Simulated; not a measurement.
## Property card for two-dimensional Ge3H

Ge3H:
```
CELL_PARAMETERS angstrom
      4.06853     0.00000     0.00000
     -2.03426     3.52345     0.00000
      0.00000     0.00000    47.00000
ATOMIC_POSITIONS crystal
  Ge 0.00000 0.00000 0.42165
  Ge 0.33333 0.66667 0.43842
  Ge 0.33333 0.66667 0.49116
  Ge 0.66667 0.33333 0.50884
  Ge 0.66667 0.33333 0.56158
  Ge 0.00000 0.00000 0.57835
  H  0.00000 0.00000 0.38849
  H  0.00000 0.00000 0.61151
```
The layer is periodic in x and y and isolated along z.

Method: plane-wave PAW PBE. Lattice and atoms are relaxed at this level; other levels are named.

### Structure

- In-plane lattice: a = 4.069 Å
- Distance between the outermost nuclei: 10.48 Å

### Electronic structure

* **Band gap**: 0.35 eV (direct)
* **Valence-band maximum**: at Γ
* **Conduction-band minimum**: at Γ
* **Ionisation potential (Kohn–Sham)**: 4.50 eV
* **Electron affinity (Kohn–Sham)**: 4.15 eV
* **Electron effective mass, in the valley at Γ**: 0.054 mₑ
* **Hole effective mass, in the valley at Γ**: band 1: 0.67 mₑ; band 2: 0.030 mₑ
* **Electron effective mass with spin–orbit coupling, in the valley at Γ**: 0.053 mₑ
* **Hole effective mass with spin–orbit coupling, in the valley at Γ**: 0.047 mₑ
* **Gap with spin–orbit coupling**: 0.26 eV

Space group P-3m1 (diamond (111) sheet of 3 bilayers). The layer was typed in or built on a layer type; whether it exists free-standing was not checked. The cell was relaxed with PBE under the symmetry of its start; whether a distortion lowers the energy is not shown. Spin–orbit coupling is left out wherever it is not named.

Potentials: the earlier of the program's two PAW sets.
